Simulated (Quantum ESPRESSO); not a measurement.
Field gradients of ScHO2 from a PBE PAW density (pw.x of a modified build of Quantum ESPRESSO, JTH datasets) with the all-electron reconstruction of Petrilli and co-workers. The input of pw.x:

```
&CONTROL
  calculation = 'scf'
  prefix = 'x'
  pseudo_dir = './pseudo'
  outdir = './out'
  tprnfor = .true.
/
&SYSTEM
  ibrav = 0
  nat = 8
  ntyp = 3
  ecutwfc = 60
  ecutrho = 240
  occupations = 'fixed'
  nbnd = 28
/
&ELECTRONS
  conv_thr = 1e-11
/
ATOMIC_SPECIES
Sc 44.956 Sc.GGA_PBE-JTH.UPF
H 1.008 H.GGA_PBE-JTH.UPF
O 15.999 O.GGA_PBE-JTH.UPF
CELL_PARAMETERS angstrom
    1.628570000000    -6.453570000000     0.000000000000
    1.628570000000     6.453570000000     0.000000000000
    0.000000000000     0.000000000000     4.036340000000
ATOMIC_POSITIONS crystal
Sc     0.324360000000     0.675640000000     0.749720000000
Sc     0.675640000000     0.324360000000     0.249720000000
H      0.983920000000     0.016080000000     0.566970000000
H      0.016080000000     0.983920000000     0.066970000000
O      0.714900000000     0.285100000000     0.749120000000
O      0.285100000000     0.714900000000     0.249120000000
O      0.930730000000     0.069270000000     0.744790000000
O      0.069270000000     0.930730000000     0.244790000000
K_POINTS automatic
7 7 6 0 0 0
```
The cell comes from the Materials Project (a computed structure). It is ScHO2 in Cmc2₁; whether this form has been observed was not checked. Stability against distortions was not tested. Forces on the atoms reach 0.25 eV/Å at this level. The run has no spin polarisation.

Vzz is the sum of three terms, each taken along its main axis: the smooth valence density, the ions (nucleus and frozen core) with the augmentation charges of all other spheres, and the all-electron minus smooth density in the atom's own sphere. The split hangs on the datasets.  Cores are frozen. Against all-electron runs on small test molecules, this scheme's |Vzz| missed by −11 % on Sc, −3 to +1 % on H, −2 to +6 % on O.

```csv
site,smooth valence density,ions and other spheres,own sphere,Vzz (a.u.)
"Sc (atoms 1, 2)",0.131,-0.131,[?],[?]
"H (atoms 3, 4)",-1.674,1.999,[?],[?]
"O1 (atoms 5, 6)",0.240,-0.249,[?],[?]
"O2 (atoms 7, 8)",-0.027,0.245,[?],[?]
```

**Question.** Fill in the missing entries.

**Answer.** 
- Sc (atoms 1, 2), own sphere: 0.184
- Sc (atoms 1, 2), Vzz (a.u.): 0.184
- H (atoms 3, 4), own sphere: -0.005
- H (atoms 3, 4), Vzz (a.u.): 0.320
- O1 (atoms 5, 6), own sphere: -0.014
- O1 (atoms 5, 6), Vzz (a.u.): -0.023
- O2 (atoms 7, 8), own sphere: 0.673
- O2 (atoms 7, 8), Vzz (a.u.): 0.890
